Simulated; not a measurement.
TiC (rock salt)

```
CELL_PARAMETERS angstrom
      0.00000     2.16647     2.16647
      2.16647     0.00000     2.16647
      2.16647     2.16647     0.00000
ATOMIC_POSITIONS crystal
  Ti 0.00000 0.00000 0.00000
  C  0.50000 0.50000 0.50000
```

Equation-of-state scan: isotropic scaling of the cell above, V₀ being its volume. Symmetry pins the atoms to their sites.

These are PBE (plane waves to 420 eV, PAW, scalar-relativistic) values and carry that method's errors. k mesh 18×18×18 (Γ-centred), Fermi-Dirac smearing 0.05 eV. E stands for the smeared free energy. Stress and pressure are positive under compression. The relaxation of TiC began in Pnma and ended in this group. TiC is run without spin polarisation. TiC was relaxed with its symmetry unable to fall. ΔE is measured from the relaxed starting cell. The last digit holds for this mesh only.

```
V (Å³/atom)  ΔE (meV/atom)
-----------  -------------
8.542                271.5
8.867                163.5
9.192                 86.7
9.518                 36.4
9.843                  8.6
10.169                 0.0
10.494                 7.7
10.819                29.3
11.145                62.7
11.470               106.2
11.796            withheld
```

Question: Fit a third-order Birch-Murnaghan form (E₀, V₀, B₀, B₀′ free) to the given rows and predict ΔE at V = 11.796.

Answer: Least squares on the 10 given rows: ΔE = E₀ + (9V₀B₀/16)·y²·[2 + (B₀′ − 4)y], y = (V₀/V)^(2/3) − 1, with V₀ = 10.169 Å³/atom, B₀ = 250.1 GPa (160.2 GPa = 1 eV/Å³; the term in eV is multiplied by 1000), B₀′ = 4.01, E₀ = 0.02 meV/atom; root-mean-square residual 0.03 meV/atom. At 11.796 the fit gives 158.4 meV/atom; the calculation gives 158.2 meV/atom, so the extrapolation is off by 0.2 (+0.1 %). For the pressure the fit gives -27.6 GPa against the computed -27.5 GPa.

(A scan under strain: stresses follow from slopes of the energy per volume, elastic moduli from its curvatures.)
